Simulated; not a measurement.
Input file for the program:

Input:
```yaml
crystal:
  lattice:
    - [3.45661, 0.0, 0.0]
    - [0.0, 3.45661, 0.0]
    - [0.0, 0.0, 3.45661]
  atoms:
    - { symbol: Ta, position: [0.0, 0.0, 0.0] }
    - { symbol: Zr, position: [0.5, 0.5, 0.5] }
kpoints:
  mp_grid: { grid: [10, 10, 10] }
basis: { xc_grid: 2 }
hamiltonian:
  xc: pbesol
  pseudopotentials: { kind: paw }
scf:
  occupations: { method: gaussian, width: 0.1 }
relax:
  f_tol: 0.02
  max_steps: 150
  cell: {}
output: { eigenvalues: true }
```

Output (shortened):

```
Pseudopotential: Ta, paw, valence charge 13
Pseudopotential: Zr, paw, valence charge 12
Functional definition: PBEsol
Crystal: 2 atoms, lattice volume = 41.300 Å³
Basis set: ecut = 420 eV, 799 PW (Γ), exchange–correlation on 48×48×48 points (8 copies of the dense FFT grid, shifted against one another)
Bands: 17, of which v1, the nominal top of the filled ones, is band 13 counted from 1 (12 counted from 0)
Symmetry: 48 space group operations
Space group: Pm-3m (ITA 221), of the structure as read, at distance tolerance 3.5e-5 Å
k-points: 56 of 1000
SCF 1 converged in 6 iterations: F = -13934.704682 eV  dr2 = 4.47e-9
relax step   1: F+E_penalty+E_count = -13934.70468211 eV  Δ(F+E_penalty+E_count) = +0.000e0 eV  max|allowed force component| = 0.0 eV/Å  Δτ_max = 0.0000 Å  P = -6.756 GPa  Ω = 41.300 Å³  (6 SCF iters, dr2 threshold 1.00e-7 eV, accepted)
Crystal: 2 atoms, lattice volume = 35.481 Å³
Basis set: ecut = 420 eV, 739 PW (Γ), exchange–correlation on 48×48×48 points (8 copies of the dense FFT grid, shifted against one another)
SCF 2 converged in 6 iterations: F = -13934.579436 eV  dr2 = 6.97e-11
relax step   2: F+E_penalty+E_count = -13934.57943560 eV  Δ(F+E_penalty+E_count) = +1.252e-1 eV  max|allowed force component| = 0.0 eV/Å  Δτ_max = 0.0000 Å  P = +16.230 GPa  Ω = 35.481 Å³  energy of the carried Pulay correction = +1.190e-3 eV  (6 SCF iters, …
Crystal: 2 atoms, lattice volume = 39.401 Å³
Basis set: ecut = 420 eV, 751 PW (Γ), exchange–correlation on 48×48×48 points (8 copies of the dense FFT grid, shifted against one another)
SCF 3 converged in 7 iterations: F = -13934.751225 eV  dr2 = 8.40e-13
relax step   3: F+E_penalty+E_count = -13934.75122528 eV  Δ(F+E_penalty+E_count) = -4.654e-2 eV  max|allowed force component| = 0.0 eV/Å  Δτ_max = 0.0000 Å  P = -0.825 GPa  Ω = 39.401 Å³  energy of the carried Pulay correction = +3.694e-4 eV  (7 SCF iters, accepted)
Crystal: 2 atoms, lattice volume = 39.151 Å³
SCF 4 converged in 6 iterations: F = -13934.751881 eV  dr2 = 1.33e-13
relax step   4: F+E_penalty+E_count = -13934.75188077 eV  Δ(F+E_penalty+E_count) = -6.555e-4 eV  max|allowed force component| = 0.0 eV/Å  Δτ_max = 0.0000 Å  P = +0.054 GPa  Ω = 39.151 Å³  energy of the carried Pulay correction = +4.194e-4 eV  (6 SCF iters, …
Crystal: 2 atoms, lattice volume = 39.166 Å³
SCF 5 converged in 6 iterations: F = -13934.751880 eV  dr2 = 4.88e-16
relax step   5: F+E_penalty+E_count = -13934.75188035 eV  Δ(F+E_penalty+E_count) = +4.148e-7 eV  max|allowed force component| = 0.0 eV/Å  Δτ_max = 0.0000 Å  P = +0.001 GPa  Ω = 39.166 Å³  energy of the carried Pulay correction = +4.164e-4 eV  (6 SCF iters, …
Crystal: 2 atoms, lattice volume = 39.166 Å³
SCF 6 converged in 8 iterations: F = -13934.751532 eV  dr2 = 4.69e-18
relax step   6: F+E_penalty+E_count = -13934.75153206 eV  Δ(F+E_penalty+E_count) = +3.483e-4 eV  max|allowed force component| = 0.0 eV/Å  Δτ_max = 0.0000 Å  P = -0.009 GPa  Ω = 39.166 Å³  stress off target by 8.90e-3 GPa  SCF on the basis re-selected at this …
SCF converged after 8 iterations
Stability not checked: this state was not tested for a lower state beside it, because too few of the mixer's solves of this state at the end of the SCF gave a …
Free energy (F): -13934.751532 eV
Harris-Foulkes:  -13934.751532 eV  (|F-HF|=1.82e-12)
Internal energy: -13934.729895 eV  (E = F + TS)
E sigma→0 (E₀):  -13934.740713 eV
Entropy (-TS):   -0.021637 eV (-10.819 meV/atom)
Fermi energy:    16.645845 eV
--- Per-component energies (eV) ---
  E_band       = -187.197277
  E_kinetic    = 701.646733
  E_local      = -1148.415781  (includes V_loc(G=0)·N_el)
  E_nonlocal   = 99.880282
  E_hartree    = 375.620915
  E_xc         = -377.900229
  E_vxc        = -394.821791  (∫ρ·V_xc dr)
  E_paw        = -11172.694207  (= ΣΔE_a)
  E_vpaw       = -196.728722  (= ΣTr[D̂ρ^β])
  E_aug_tail   = 0.000172  (compensation charges beyond the density's cutoff)
  E_ewald      = -2413.247146
  E_core_change = 0.379367  (= ΣΔE_core)
  E_smearing   = -0.021637  (= −TS)
  E_closure    = 0.000000  (closes the sum)
  Σ components = -13934.751532   (vs F -13934.751532, Δ=0.00e0)
--- Forces (eV/Å), atoms counted from 1 ---
  atom   1  Ta     0.00000000     0.00000000     0.00000000
  atom   2  Zr     0.00000000     0.00000000     0.00000000
  max |Σ_I F_I| component: 0.0 eV/Å
--- Stress (GPa, compression-positive) ---
       -0.008901       0.000000       0.000000
        0.000000      -0.008901       0.000000
        0.000000       0.000000      -0.008901
  P = ⅓ Tr σ = -0.0089 GPa (-0.089 kbar)
--- Band table (eV; the first three rows and the last of 56) ---
  k-point 0: bands = ["-50.5927", "-31.0041", "-17.0733", "-17.0733", "-17.0733", "-8.9793", "-8.9793", "-8.9793", "9.9939", "13.3223", "13.3223", "17.5884", "17.5884", "17.5884", "20.6423", "20.6423", "23.2652"]
  k-point 1: bands = ["-50.5921", "-31.0021", "-17.0862", "-17.0709", "-17.0709", "-9.0181", "-8.9803", "-8.9803", "10.2004", "13.4320", "13.4873", "17.5557", "17.5557", "17.6816", "20.2876", "20.7593", "22.2300"]
  k-point 2: bands = ["-50.5908", "-30.9969", "-17.1197", "-17.0645", "-17.0645", "-9.1182", "-8.9828", "-8.9828", "10.7903", "13.7585", "13.9114", "17.4967", "17.4967", "17.9571", "19.3975", "20.8639", "20.8639"]
  k-point 55: bands = ["-50.5770", "-30.9288", "-17.1890", "-17.1890", "-17.1890", "-9.2913", "-9.2913", "-9.2913", "15.7649", "15.7649", "15.7649", "15.8812", "15.8812", "15.8812", "21.0803", "21.0803", "22.1694"]
--- Relaxed structure (5 steps of the walk, 4 accepted, 1 SCFs on fresh bases) ---
  F+E_penalty+E_count = -13934.75153206 eV   max|allowed force component| = 0.0 eV/Å   (the final SCF, on the basis selected at the relaxed cell)
  cell:  # Å, volume = 39.1656 Å³
    - [3.39600558648677, 0.0, 0.0]
    - [0.0, 3.39600558648677, 0.0]
    - [0.0, 0.0, 3.39600558648677]
  atoms:
    - { symbol: Ta, position: [-2.4809436599696847e-47, -8.445765650960629e-48, 1.0557207063700787e-48] }
    - { symbol: Zr, position: [0.49999999999999994, 0.49999999999999994, 0.49999999999999994] }
```

Cost: about 16 core-seconds (a rough figure) on shared cores.

The start of the workflow was typed in or built on a structure type; neither database checked (COD, Materials Project) lists it. Whether it is the stable phase at ambient conditions was not checked. The PBEsol relaxation kept the symmetry of its start; whether a distortion lowers the energy is not shown. The run is not spin-polarised. Its formation energy is positive at this level, so the cell may be metastable or incomplete. Scalar-relativistic: spin–orbit coupling is off unless named, which matters more the heavier the elements.

Potentials: the later of the program's two PAW sets.

The program is a plane-wave DFT code.
